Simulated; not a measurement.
Cs2Ni3S4:
```cif
data_Cs8Ni12S16
_chemical_formula_sum 'Cs8 Ni12 S16'
_space_group_name_H-M_alt 'Fmmm'
_space_group_IT_number 69
_space_group_name_Hall '-F 2 2'
_cell_length_a 5.91512
_cell_length_b 10.04517
_cell_length_c 14.86888
_cell_angle_alpha 90.000
_cell_angle_beta 90.000
_cell_angle_gamma 90.000
loop_
_atom_site_label
_atom_site_type_symbol
_atom_site_symmetry_multiplicity
_atom_site_Wyckoff_symbol
_atom_site_fract_x
_atom_site_fract_y
_atom_site_fract_z
_atom_site_occupancy
Cs1 Cs 8 i 0.00000 0.00000 0.33699 1
Ni1 Ni 4 a 0.00000 0.00000 0.00000 1
Ni2 Ni 8 e 0.25000 0.25000 0.00000 1
S1 S 16 m 0.00000 0.16761 0.09540 1
```
(The calculation used a cell of 9 atoms; values per cell refer to that cell.)

Relaxed at zero pressure with the unnamed program at the r²SCAN level (PAW).

Question: The volume is lowered by 9 % and shape and atoms relax at that volume. What pressure results, and how do the axes share the change?

Answer: 2.8 GPa; a -1.1 %, b -1.2 %, c -6.9 %; the energy rises by 17 meV/atom.

Question: The gap sampled on the k-mesh is 1.16 eV before. And after?

Answer: 1.17 eV. The gap hardly moves; so small a change is below what this k-mesh resolves, so its sign is not settled.

Question: Give the new structure.

Answer: 
Space group Fmmm (No. 69); a = 5.849 Å, b = 9.928 Å, c = 13.845 Å, α = β = γ = 90.00°

```
atom  site  symmetry       x       y       z
----  ----  --------  ------  ------  ------
Cs      8i       mm2  0.0000  0.0000  0.3343
Ni      4a       mmm  0.0000  0.0000  0.0000
Ni      8e     ..2/m  0.2500  0.2500  0.0000
S      16m       m..  0.0000  0.1681  0.1026
```

The phase is kept; no other phase was compared at this pressure.

The workflow started from a Materials Project entry (that database holds measured and hypothetical structures alike); the Crystallography Open Database copy checked does not list it. Whether it is the stable phase at ambient conditions was not checked. The cell was relaxed with r²SCAN under the symmetry of its start; its stability against distortions is not shown here. No spin polarisation was allowed. Scalar-relativistic: spin–orbit coupling is off unless named, which matters more the heavier the elements.

Potentials: the later of the program's two PAW sets.
